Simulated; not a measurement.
**Property card for CoO**

CoO:
```
CoO
1.0
    3.20232     0.00000     0.00000
   -1.60116     2.77329     0.00000
    0.00000     0.00000     5.23213
Co O
2 2
Direct
  0.00000   0.00000   0.00331
  0.33333   0.66667   0.50331
  0.00000   0.00000   0.37169
  0.33333   0.66667   0.87169
```
The run is spin-polarised; directions of the spins, atom by atom: ↓ ↑ 0 0.

Space group P6_3mc (No. 186), wurtzite; conventional cell a = b = 3.2023 Å, c = 5.2321 Å, α = β = 90.00°, γ = 120.00°.

Method: plane-wave PAW r²SCAN. Structure relaxed to zero pressure with the same functional. Other levels are named where they apply.

Cell and energy:

```json
{
  "volume_per_atom": "11.62 Å³",
  "density": "5.36 g/cm³",
  "Formation energy from the elements (no fitted shifts)": "-1.06 eV/atom"
}
```

Electronic structure:

```json
{
  "band_gap": "0.69 eV (indirect)",
  "valence_band_maximum": "at K",
  "conduction_band_minimum": "at Γ",
  "smallest_direct_gap_on_the_standard_path": "0.85 eV",
  "electron_effective_mass": "0.35, 0.35, 0.45 mₑ (principal values)",
  "hole_effective_mass": "2.1, 2.9, 2.9 mₑ (principal values)"
}
```

Magnetism:

```json
{
  "magnetic_order": "antiferromagnetic",
  "net_moment": "0.00 μB per atom"
}
```

Mechanics:

```json
{
 "Bulk modulus (Birch–Murnaghan fit)": "144 GPa",
 "Pressure derivative B′": "3.7"
}
```

The workflow started from a Materials Project entry (that database holds measured and hypothetical structures alike); the Crystallography Open Database copy checked does not list it. It is not the phase usual at ambient conditions (space group No. 225). Symmetry was held in the r²SCAN relaxation, as lowered by the spin order; whether a distortion lowers the energy is not shown. Spin order of the final state: antiferromagnetic, chosen from 3 collinear starts compared on coarse meshes (ties went to the first, and starts can fall back to one state), not a proven ground state. Other orbital occupations within this spin state were not tried. No Hubbard U is applied. Point labels and valley counts follow the cell and symmetry of the run, lower than the named group. The references are the lowest solids computed at this level, not always the standard phases (solids in place of the gases).

Potentials: the later of the program's two PAW sets.
